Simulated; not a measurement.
Input file for the unnamed code:

Unnamed-code input:
```yaml
crystal:
  lattice:
    - [3.2299999765, 0.0, 0.0]
    - [-1.6149999883, 2.7972620339, 0.0]
    - [0.0, 0.0, 5.14539]
  atoms:
    - { symbol: Zr, position: [0.3333333333, 0.6666666667, 0.75] }
    - { symbol: Zr, position: [0.6666666667, 0.3333333333, 0.25] }
kpoints:
  mp_grid: { grid: [12, 12, 7] }
hamiltonian:
  xc: r2scan
  dispersion: d4
  pseudopotentials: { kind: paw }
scf:
  occupations: { method: gaussian, width: 0.1 }
relax:
  f_tol: 0.02
  max_steps: 150
  cell: {}
output: { eigenvalues: true }
```

Output (shortened):

```
Relaxation: its limit of steps is 150 (relax.max_steps)
Pseudopotentials: kind: paw
Pseudopotential: Zr, paw, valence charge 12
Functional definition: r2SCAN
Crystal: 2 atoms, lattice volume = 46.489 Å³
Basis set: ecut = 500 eV, 1165 PW (Γ), exchange–correlation on 96×96×160 points (64 copies of the dense FFT grid, shifted against one another)
Bands: 16, of which v1, the nominal top of the filled ones, is band 12 counted from 1 (11 counted from 0)
Symmetry: 24 space group operations
Space group: P63/mmc (ITA 194), of the structure as read, at distance tolerance 3.6e-5 Å
k-points: 76 of 1008
PAW frozen core: Zr, regenerated for the run's functional
Initial wavefunctions: pseudopotential atomic-orbital guess
Eigensolver: davidson
Functional: x = r2scan, c = r2scan; τ floored in thin density (d = 2e-4 eV/Å³)
all-band conjugate gradients solve this SCF's bands
SCF 1 converged in 6 iterations: F = -8390.175145 eV  dr2 = 8.30e-8
relax step   1: F+E_penalty+E_count = -8390.17514550 eV  Δ(F+E_penalty+E_count) = +0.000e0 eV  max|allowed force component| = 1.850e-17 eV/Å  Δτ_max = 0.0000 Å  P = +0.708 GPa  Ω = 46.489 Å³  (6 SCF iters, dr2 threshold 1.00e-7 eV, accepted)
density extrapolation: transplant  |δρ|_rms = 2.637e-2 e/Å³  SAD shift = 1.171e-2 e/Å³
Crystal: 2 atoms, lattice volume = 47.242 Å³
Basis set: ecut = 500 eV, 1177 PW (Γ), exchange–correlation on 96×96×160 points (64 copies of the dense FFT grid, shifted against one another)
Initial density: handed on by an earlier stage of this run
Initial wavefunctions: those handed on with the density
SCF 2 converged in 4 iterations: F = -8390.174481 eV  dr2 = 1.29e-7
relax step   2: F+E_penalty+E_count = -8390.17448146 eV  Δ(F+E_penalty+E_count) = +6.640e-4 eV  max|allowed force component| = 2.313e-17 eV/Å  Δτ_max = 0.0000 Å  P = -0.819 GPa  Ω = 47.242 Å³  energy of the carried Pulay correction = -4.197e-4 eV  (4 SCF …
density extrapolation: transplant  |δρ|_rms = 2.631e-2 e/Å³  SAD shift = 6.401e-3 e/Å³
Crystal: 2 atoms, lattice volume = 46.826 Å³
SCF 3 converged in 9 iterations: F = -8390.175753 eV  dr2 = 4.91e-12
relax step   3: F+E_penalty+E_count = -8390.17575276 eV  Δ(F+E_penalty+E_count) = -6.073e-4 eV  max|allowed force component| = 2.674e-17 eV/Å  Δτ_max = 0.0000 Å  P = +0.016 GPa  Ω = 46.826 Å³  energy of the carried Pulay correction = -1.882e-4 eV  (9 SCF iters, accepted)
Crystal: 2 atoms, lattice volume = 46.826 Å³
Initial wavefunctions: pseudopotential atomic-orbital guess (no wavefunctions were taken with the density)
SCF 4 converged in 4 iterations: F = -8390.175940 eV  dr2 = 6.79e-12
relax step   4: F+E_penalty+E_count = -8390.17594013 eV  Δ(F+E_penalty+E_count) = -1.874e-4 eV  max|allowed force component| = 2.443e-17 eV/Å  Δτ_max = 0.0000 Å  P = +0.017 GPa  Ω = 46.826 Å³  stress off target by 3.85e-2 GPa  SCF on the basis re-selected at …
SCF converged after 4 iterations
Stability not checked: this state was not tested for a lower state beside it, because too few of the mixer's solves of this state at the end of the SCF gave a …
Free energy (F): -8390.175940 eV
Harris-Foulkes:  -8390.175940 eV  (|F-HF|=3.64e-12)
Internal energy: -8390.165342 eV  (E = F + TS)
E sigma→0 (E₀):  -8390.170641 eV
Entropy (-TS):   -0.010598 eV (-5.299 meV/atom)
Fermi energy:    13.972109 eV
--- Per-component energies (eV) ---
  E_band       = -215.037554
  E_kinetic    = 663.274627
  E_local      = -1254.406461  (includes V_loc(G=0)·N_el)
  E_nonlocal   = 159.904474
  E_hartree    = 387.007644
  E_xc         = -310.275947
  E_vxc        = -420.526542  (∫ρ·V_xc dr)
  E_paw        = -5942.043528  (= ΣΔE_a)
  E_vpaw       = -162.093685  (= ΣTr[D̂ρ^β])
  E_aug_tail   = 0.000018  (compensation charges beyond the density's cutoff)
  E_vtau       = 24.794687  (kinetic-family band-sum trace: ∫τ·v_τ [+ j·A + Jᵃ·Aᵃ] dr)
  E_ewald      = -2093.167609
  E_disp       = -0.129076  (pairwise vdW)
  E_core_change = -0.329483  (= ΣΔE_core)
  E_smearing   = -0.010598  (= −TS)
  E_closure    =  0.000000  (closes the sum)
  Σ components = -8390.175940   (vs F -8390.175940, Δ=0.00e0)
--- Forces (eV/Å), atoms counted from 1 ---
  atom   1  Zr     0.00000000     0.00000000     0.00000000
  atom   2  Zr     0.00000000     0.00000000     0.00000000
  max |Σ_I F_I| component: 2.78e-17 eV/Å
--- Stress (GPa, compression-positive) ---
        0.038450       0.000000       0.000000
        0.000000       0.038450       0.000000
        0.000000       0.000000      -0.026054
  P = ⅓ Tr σ = 0.0169 GPa (0.169 kbar)
  The stress holds the Pulay correction. Without it, at fixed plane waves, as pw.x and ABINIT print it: P = -0.0726 GPa
  The stress includes an estimate of the error left by incomplete SCF convergence (largest component 0.0001 GPa).
--- Band table (eV; the first three rows and the last of 76) ---
  k-point 0: bands = ["-36.6027", "-36.4385", "-14.4544", "-13.5514", "-13.5514", "-13.4105", "-13.4077", "-13.4077", "7.9718", "10.7777", "14.9299", "14.9299", "14.9934", "15.1054", "15.6733", "15.6733"]
  k-point 1: bands = ["-36.5947", "-36.4468", "-14.4059", "-13.5444", "-13.5444", "-13.4659", "-13.4150", "-13.4150", "8.1498", "10.7606", "14.6921", "14.8458", "14.8458", "14.9573", "15.5391", "15.5391"]
  k-point 2: bands = ["-36.5722", "-36.4699", "-14.2686", "-13.6187", "-13.5247", "-13.5247", "-13.4350", "-13.4350", "8.6530", "10.6091", "14.1425", "14.5782", "14.7465", "14.7465", "15.2424", "15.2424"]
  k-point 75: bands = ["-36.4209", "-36.4209", "-14.2081", "-14.2081", "-14.0023", "-13.9278", "-13.5803", "-13.5803", "12.4600", "12.5147", "12.5147", "12.6708", "13.8458", "13.8458", "16.0197", "16.4924"]
  band table: 16 of 16 bands, residual norms ≤ 1.0e-3 eV
--- Relaxed structure (3 steps of the walk, 2 accepted, 1 SCFs on fresh bases) ---
  F+E_penalty+E_count = -8390.17594013 eV   max|allowed force component| = 2.443e-17 eV/Å   (the final SCF, on the basis selected at the relaxed cell)
to start a new deck from the relaxed geometry:
  cell:  # Å, volume = 46.8262 Å³
    - [3.239569245158763, 2.8953063217683672e-11, 0.0]
    - [-1.6197846226044554, 2.8055492636117902, 0.0]
    - [0.0, 0.0, 5.152088392061454]
  atoms:
    - { symbol: Zr, position: [0.3333333333333332, 0.6666666666666665, 0.7500000000000001] }
    - { symbol: Zr, position: [0.6666666666666666, 0.33333333333333326, 0.25] }
```

Cost: around 30 core-seconds (rough) on shared cores.

Space group P6_3/mmc (hcp (Mg type)). Symmetry was held in the r²SCAN+D4 relaxation. The run is not spin-polarised. The pairwise dispersion correction was not fitted to metals. Scalar-relativistic: spin–orbit coupling is off unless named, which matters more the heavier the elements.

Potentials: the later of the program's two PAW sets.

The unnamed code is a plane-wave DFT program.
